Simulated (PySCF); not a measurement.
A molecule has these computed properties:

```
Item                                                                                                      Result
----------------------------------------------------------------------------------------------------  ----------
dipole moment (PBE/def2-TZVPD, PySCF; gas phase, geometry PBE0-D3(BJ)/def2-TZVPD)                         4.64 D
orbital gap (CAM-B3LYP/def2-TZVPD, PySCF; gas phase, geometry PBE0-D3(BJ)/def2-TZVPD)                    6.89 eV
mean static polarisability (CAM-B3LYP/def2-TZVPD, PySCF; gas phase, geometry PBE0-D3(BJ)/def2-TZVPD)  20.9 bohr³
orbital gap (B3LYP/def2-TZVPD, PySCF; gas phase, geometry PBE0-D3(BJ)/def2-TZVPD)                        3.86 eV
dipole moment (B3LYP/def2-TZVPD, PySCF; gas phase, geometry PBE0-D3(BJ)/def2-TZVPD)                       5.16 D
highest occupied level (CAM-B3LYP/def2-TZVPD, PySCF; gas phase, geometry PBE0-D3(BJ)/def2-TZVPD)        -9.16 eV
highest occupied level (PBE/def2-TZVPD, PySCF; gas phase, geometry PBE0-D3(BJ)/def2-TZVPD)              -6.05 eV
mean static polarisability (PBE/def2-TZVPD, PySCF; gas phase, geometry PBE0-D3(BJ)/def2-TZVPD)        26.2 bohr³
highest occupied level (B3LYP/def2-TZVPD, PySCF; gas phase, geometry PBE0-D3(BJ)/def2-TZVPD)            -7.38 eV
```

Task: Which substance is it?
A) HCu (SMILES [CuH])
B) CuF (SMILES [F][Cu])
C) F3S (SMILES F[S](F)F, multiplicity 2)
D) Cu2 (SMILES [Cu][Cu])

Result: B, CuF (SMILES [F][Cu]). The others differ: F3S (SMILES F[S](F)F, multiplicity 2) has dipole moment 0.45 D (PBE/def2-TZVPD, PySCF; gas phase, geometry PBE0-D3(BJ)/def2-TZVP) and mean static polarisability 27.5 bohr³ (CAM-B3LYP/def2-TZVPD, PySCF; gas phase, geometry PBE0-D3(BJ)/def2-TZVP); HCu (SMILES [CuH]) has dipole moment 2.31 D (PBE/def2-TZVPD, PySCF) and dipole moment 2.64 D (B3LYP/def2-TZVPD, PySCF); Cu2 (SMILES [Cu][Cu]) has mean static polarisability 76.9 bohr³ (CAM-B3LYP/def2-TZVPD, PySCF; gas phase, geometry B3LYP-D3(BJ)/def2-TZVP) and highest occupied level -6.84 eV (CAM-B3LYP/def2-TZVPD, PySCF; gas phase, geometry B3LYP-D3(BJ)/def2-TZVP).
